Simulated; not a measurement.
**Fe: how the result moves with the method**

Structure: Fe in a typed cell, space group R-3m, 2 atoms, 11.21 Å³ an atom.

Lattice in Å, fractional positions:
```yaml
crystal:
  lattice:
    - [2.82000, 0.00000, 0.00000]
    - [0.00000, 2.82000, 0.00000]
    - [0.00000, 0.00000, 2.82000]
  atoms:
    - { symbol: Fe, position: [0.00000, 0.00000, 0.00000] }
    - { symbol: Fe, position: [0.46000, 0.46000, 0.46000] }
```

Method: PBE, scalar-relativistic, point nuclei, basis target 0.025 meV an atom, typed sphere radii; all-electron full-potential LAPW. Sampling: 4×4×4 Γ-centred k-points, Fermi–Dirac smearing of 0.15 eV. Collinear spin, started from 2.5, 2.5 μB on the atoms as listed. This is a sparse mesh, and the values belong to it. A lower state of the open shells, or another order of moments, may exist. Sphere radii are typed in some runs and not in others. Atoms are numbered as listed.

Question: Predict forces, stress and pressure. Where do the moments end?

Answer: 
Forces in eV/Å:
```
Fe1 -0.827 -0.827 -0.827
Fe2  0.827  0.827  0.827
```

Pressure 3.38 GPa; stress xx yy zz yz xz xy (GPa, compression positive): 3.38 3.38 3.38 1.12 1.12 1.12.

Absolute spin moment 4.13 μB a cell, net 3.93; in the spheres Fe1 2.00, Fe2 2.00.

Question: The same cell and mesh with Dirac core shells (Fe 2p) and a basis target of 0.25 meV: how does the result move from the first run?

Answer: The pressure stays at 3.38 GPa, and the forces stay within 0.001 eV/Å. Absolute spin moment 4.13 μB a cell, net 3.93; in the spheres Fe1 2.01, Fe2 2.01.

Question: Switch to no relativity and a basis target of 0.25 meV, geometry and mesh held. What moves?

Answer: The pressure goes from 3.38 to 6.81 GPa (+3.43), and the forces change by 0.059 eV/Å (r.m.s. over the atoms). Absolute spin moment 4.19 μB a cell, net 3.97; in the spheres Fe1 2.03, Fe2 2.03.

Forces in eV/Å:
```
Fe1 -0.861 -0.861 -0.861
Fe2  0.861  0.861  0.861
```

Cost: 3 timed runs behind this (PBE single point; inputs of 2 atoms) needed 12 to 35 s of wall time each, on one thread (processor not recorded). Launch command: `dft run in.yaml --backend cpu --pin off --plain --threads 1 --events-out e.ndjson --runs-dir o`. The hosts were shared with other jobs. The program was a development build.
